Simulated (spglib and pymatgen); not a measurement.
TiCo in Pm-3m

```cif
data_CoTi
_chemical_formula_sum 'Ti1 Co1'
_space_group_name_H-M_alt 'Pm-3m'
_space_group_IT_number 221
_space_group_name_Hall '-P 4 2 3'
_cell_length_a 2.98611
_cell_length_b 2.98611
_cell_length_c 2.98611
_cell_angle_alpha 90.000
_cell_angle_beta 90.000
_cell_angle_gamma 90.000
loop_
_atom_site_label
_atom_site_type_symbol
_atom_site_symmetry_multiplicity
_atom_site_Wyckoff_symbol
_atom_site_fract_x
_atom_site_fract_y
_atom_site_fract_z
_atom_site_occupancy
Ti1 Ti 1 a 0.00000 0.00000 0.00000 1
Co1 Co 1 b 0.50000 0.50000 0.50000 1
```

**Question.** Decompose the zone-centre vibrations into irreducible representations and say which are IR or Raman active.

**Answer.** Point group m-3m, 2 atoms in the primitive cell, 6 modes. Γ = 2T1u. Acoustic: T1u. IR active: T1u. Raman active: none. Silent: none. (Labels as in phonopy's character tables, standard setting.)

The structure is the DFT-relaxed one (GGA, GGA+U or r2SCAN) of Materials Project entry mp-823. (spglib and pymatgen; tolerance 0.01 Å.)
